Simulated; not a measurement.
Input:

Input:
```yaml
crystal:
  lattice:
    - [-1.6412554141, 1.6412554141, 1.6412554141]
    - [1.6412554141, -1.6412554141, 1.6412554141]
    - [1.6412554141, 1.6412554141, -1.6412554141]
  atoms:
    - { symbol: Ta, position: [0.0, 0.0, 0.0] }
kpoints:
  mp_grid: { grid: [17, 17, 17] }
basis: { xc_grid: 2 }
hamiltonian:
  xc: pbesol
  pseudopotentials: { paw: { folder: ./paw }, kind: paw }
scf:
  occupations: { method: gaussian, width: 0.1 }
relax:
  f_tol: 0.002
  max_steps: 60
  cell: { stress_tol: 0.015 }
output: { eigenvalues: true }
```

Output (shortened):

```
Pseudopotential: Ta, paw, valence charge 13
Functional definition: PBEsol
Crystal: 1 atoms, lattice volume = 17.684 Å³
Basis set: ecut = 420 eV, 369 PW (Γ), exchange–correlation on 40×40×40 points (8 copies of the dense FFT grid, shifted against one another)
Bands: 11, of which v1, the nominal top of the filled ones, is band 7 counted from 1 (6 counted from 0)
Symmetry: 48 space group operations
Space group: Im-3m (ITA 229), of the structure as read, at distance tolerance 2.6e-5 Å
k-points: 165 of 4913
SCF iter   1: F=—  HF=-9807.538161 eV  |F-HF|=—  |Δ(HF+E_count)|=         —  Δρ=4.16e-2  dr2=3.17e-1  ethr=3.10e-3  ⟨swp⟩=5.0  Hψ=9356  notcnv=0
preconditioner: auto → none
SCF iter   2: F=—  HF=-9807.414699 eV  |F-HF|=—  |Δ(HF+E_count)|=   1.23e-1  Δρ=1.50e-2  dr2=2.11e-2  ethr=2.44e-3  ⟨swp⟩=2.6  Hψ=4201  notcnv=0  defer=50
SCF iter   3: F=—  HF=-9807.411286 eV  |F-HF|=—  |Δ(HF+E_count)|=   3.41e-3  Δρ=4.47e-3  dr2=1.15e-3  ethr=1.62e-4  ⟨swp⟩=2.3  Hψ=2274  notcnv=0  defer=50
SCF iter   4: F=—  HF=-9807.411372 eV  |F-HF|=—  |Δ(HF+E_count)|=   8.62e-5  Δρ=1.52e-4  dr2=9.49e-7  ethr=8.87e-6  ⟨swp⟩=1.0  Hψ=1765  notcnv=0  defer=50
SCF iter   5: F=—  HF=-9807.411375 eV  |F-HF|=—  |Δ(HF+E_count)|=   3.07e-6  Δρ=2.08e-5  dr2=1.54e-8  ethr=7.69e-10  ⟨swp⟩=7.2  Hψ=9078  notcnv=0
SCF iter   6: F=-9807.411375 eV  HF=-9807.411375 eV  |F-HF|=5.82e-11  |Δ(HF+E_count)|=   3.42e-9  Δρ=1.34e-6  dr2=9.25e-11  ethr=1.19e-10  ⟨swp⟩=2.1  Hψ=5401  notcnv=0
SCF 1 converged in 6 iterations: F = -9807.411375 eV  dr2 = 9.25e-11
relax step   1: F+E_penalty+E_count = -9807.41137509 eV  Δ(F+E_penalty+E_count) = +0.000e0 eV  max|allowed force component| = 0.000e0 eV/Å  Δτ_max = 0.0000 Å  P = -0.215 GPa  Ω = 17.684 Å³  (6 SCF iters, dr2 threshold 1.00e-7 eV, accepted)
Crystal: 1 atoms, lattice volume = 17.614 Å³
iter 1 solved again at ethr=2.70e-9 eV; its pass at ethr=3.10e-3 eV (dr2=3.51e-7 eV) is discarded
SCF iter   1: F=—  HF=-9807.411300 eV  |F-HF|=—  |Δ(HF+E_count)|=         —  Δρ=7.70e-5  dr2=3.60e-7  ethr=2.70e-9  ⟨swp⟩=3.5  Hψ=13071  notcnv=0
preconditioner: auto → none
SCF iter   2: F=—  HF=-9807.411300 eV  |F-HF|=—  |Δ(HF+E_count)|=   7.77e-7  Δρ=3.47e-5  dr2=4.93e-8  ethr=7.69e-10  ⟨swp⟩=2.7  Hψ=5908  notcnv=0
SCF iter   3: F=-9807.411300 eV  HF=-9807.411300 eV  |F-HF|=1.02e-9  |Δ(HF+E_count)|=   8.99e-8  Δρ=3.71e-6  dr2=9.03e-10  ethr=3.80e-10  ⟨swp⟩=3.1  Hψ=4649  notcnv=0
SCF 2 converged in 3 iterations: F = -9807.411300 eV  dr2 = 9.03e-10
relax step   2: F+E_penalty+E_count = -9807.41130038 eV  Δ(F+E_penalty+E_count) = +7.471e-5 eV  max|allowed force component| = 0.000e0 eV/Å  Δτ_max = 0.0000 Å  P = +0.624 GPa  Ω = 17.614 Å³  energy of the carried Pulay correction = +1.401e-5 eV  (3 SCF iters, …
Crystal: 1 atoms, lattice volume = 17.666 Å³
iter 1 solved again at ethr=1.45e-9 eV; its pass at ethr=3.10e-3 eV (dr2=1.89e-7 eV) is discarded
SCF iter   1: F=—  HF=-9807.411390 eV  |F-HF|=—  |Δ(HF+E_count)|=         —  Δρ=5.53e-5  dr2=1.87e-7  ethr=1.45e-9  ⟨swp⟩=3.5  Hψ=13075  notcnv=0
preconditioner: auto → none
SCF iter   2: F=—  HF=-9807.411391 eV  |F-HF|=—  |Δ(HF+E_count)|=   1.03e-6  Δρ=2.48e-5  dr2=2.58e-8  ethr=1.44e-9  ⟨swp⟩=2.0  Hψ=2127  notcnv=0
SCF iter   3: F=—  HF=-9807.411391 eV  |F-HF|=—  |Δ(HF+E_count)|=   4.53e-8  Δρ=2.58e-6  dr2=4.83e-10  ethr=1.99e-10  ⟨swp⟩=2.6  Hψ=2936  notcnv=0
SCF iter   4: F=—  HF=-9807.411391 eV  |F-HF|=—  |Δ(HF+E_count)|=  4.47e-10  Δρ=4.92e-7  dr2=1.96e-11  ethr=3.72e-12  ⟨swp⟩=2.1  Hψ=2297  notcnv=0
SCF iter   5: F=-9807.411391 eV  HF=-9807.411391 eV  |F-HF|=0.00e0  |Δ(HF+E_count)|=  1.82e-12  Δρ=1.83e-8  dr2=1.82e-14  ethr=1.00e-12  ⟨swp⟩=3.9  Hψ=6749  notcnv=0
SCF 3 converged in 5 iterations: F = -9807.411391 eV  dr2 = 1.82e-14
relax step   3: F+E_penalty+E_count = -9807.41139080 eV  Δ(F+E_penalty+E_count) = -1.570e-5 eV  max|allowed force component| = 0.000e0 eV/Å  Δτ_max = 0.0000 Å  P = -0.001 GPa  Ω = 17.666 Å³  energy of the carried Pulay correction = +3.594e-6 eV  (5 SCF iters, accepted)
Crystal: 1 atoms, lattice volume = 17.666 Å³
iter 1 solved again at ethr=9.84e-9 eV; its pass at ethr=3.10e-3 eV (dr2=1.28e-6 eV) is discarded
SCF iter   1: F=—  HF=-9807.411385 eV  |F-HF|=—  |Δ(HF+E_count)|=         —  Δρ=2.28e-6  dr2=1.16e-10  ethr=9.84e-9  ⟨swp⟩=3.0  Hψ=15024  notcnv=0
preconditioner: auto → none
SCF iter   2: F=—  HF=-9807.411386 eV  |F-HF|=—  |Δ(HF+E_count)|=   1.21e-6  Δρ=1.11e-6  dr2=2.64e-11  ethr=8.91e-13 (applied; sched 1.00e-12)  ⟨swp⟩=2.5  Hψ=3047  notcnv=0
SCF iter   3: F=-9807.411386 eV  HF=-9807.411386 eV  |F-HF|=3.64e-12  |Δ(HF+E_count)|=  1.46e-11  Δρ=6.42e-8  dr2=1.86e-13  ethr=1.00e-12  ⟨swp⟩=3.1  Hψ=7442  notcnv=0
SCF 4 converged in 3 iterations: F = -9807.411386 eV  dr2 = 1.86e-13
relax step   4: F+E_penalty+E_count = -9807.41138602 eV  Δ(F+E_penalty+E_count) = +4.784e-6 eV  max|allowed force component| = 0.000e0 eV/Å  Δτ_max = 0.0000 Å  P = -0.001 GPa  Ω = 17.666 Å³  stress off target by 9.35e-4 GPa  SCF on the basis re-selected at …
basis re-selected at this cell: Δ(F+E_penalty+E_count) = +4.784e-6 eV, ΔP =  0.000 GPa vs the last step
SCF converged after 3 iterations
Stability not checked: this state was not tested for a lower state beside it, because too few of the mixer's solves of this state at the end of the SCF gave a …
Free energy (F): -9807.411386 eV
Harris-Foulkes:  -9807.411386 eV  (|F-HF|=3.64e-12)
Internal energy: -9807.405150 eV  (E = F + TS)
E sigma→0 (E₀):  -9807.408268 eV
Entropy (-TS):   -0.006236 eV (-6.236 meV/atom)
Fermi energy:    18.728992 eV
--- Per-component energies (eV) ---
  E_band       = -101.537630
  E_kinetic    = 394.255141
  E_local      = -538.395302  (includes V_loc(G=0)·N_el)
  E_nonlocal   = -8.628543
  E_hartree    = 195.048239
  E_xc         = -319.118382
  E_vxc        = -233.870986  (∫ρ·V_xc dr)
  E_paw        = -8181.322113  (= ΣΔE_a)
  E_vpaw       = -104.994518  (= ΣTr[D̂ρ^β])
  E_aug_tail   = 0.000100  (compensation charges beyond the density's cutoff)
  E_ewald      = -1349.458003
  E_core_change = 0.213713  (= ΣΔE_core)
  E_smearing   = -0.006236  (= −TS)
  E_closure    = 0.000000  (closes the sum)
  Σ components = -9807.411386   (vs F -9807.411386, Δ=0.00e0)
  [band-id]    e_kinetic+e_local+e_nonlocal+2·e_hartree+e_vxc+e_vpaw+e_augmentation_tail = -101.537630   (vs E_band -101.537630, Δ=-3.94e-7)
--- Forces (eV/Å), atoms counted from 1 ---
  atom   1  Ta     0.00000000     0.00000000     0.00000000
  max |Σ_I F_I| component: 0.0 eV/Å
--- Stress (GPa, compression-positive) ---
       -0.000935       0.000000       0.000000
        0.000000      -0.000935       0.000000
        0.000000       0.000000      -0.000935
  P = ⅓ Tr σ = -0.0009 GPa (-0.009 kbar)
--- Band table (eV; the first three rows and the last of 165) ---
  k-point 0: bands = ["-48.2637", "-14.1552", "-14.1552", "-14.1552", "10.7466", "19.4613", "19.4613", "19.4613", "22.8036", "22.8036", "33.4200"]
  k-point 1: bands = ["-48.2595", "-14.2017", "-14.1694", "-14.1554", "10.9055", "19.3569", "19.4317", "19.6170", "22.6299", "22.8029", "33.5656"]
  k-point 2: bands = ["-48.2473", "-14.3334", "-14.2100", "-14.1562", "11.3629", "19.0727", "19.3033", "20.0788", "22.2860", "22.8113", "33.9280"]
  k-point 164: bands = ["-48.0446", "-15.0335", "-15.0253", "-15.0253", "14.8529", "14.8738", "25.1954", "25.1954", "25.6652", "27.2409", "28.1536"]
--- Relaxed structure (3 steps of the walk, 2 accepted, 1 SCFs on fresh bases) ---
  F+E_penalty+E_count = -9807.41138602 eV   max|allowed force component| = 0.000e0 eV/Å   (the final SCF, on the basis selected at the relaxed cell)
  cell:  # Å, volume = 17.6664 Å³
    - [-1.6406995372310134, 1.6406995372310134, 1.6406995372310134]
    - [1.6406995372310134, -1.6406995372310134, 1.6406995372310134]
    - [1.6406995372310134, 1.6406995372310134, -1.6406995372310134]
  atoms:
    - { symbol: Ta, position: [0.0, 0.0, 0.0] }
```

Cost: about 6 core-seconds (a rough figure) on shared cores.

The cell was relaxed with PBEsol under the symmetry of its start. No spin polarisation was allowed. Scalar-relativistic: spin–orbit coupling is off unless named, which matters more the heavier the elements.

Potentials: the earlier of the program's two PAW sets. The files were generated under PBE; for other functionals the program regenerates the frozen cores, and for LDA and PBEsol the local potential too.

The program is a plane-wave DFT code.
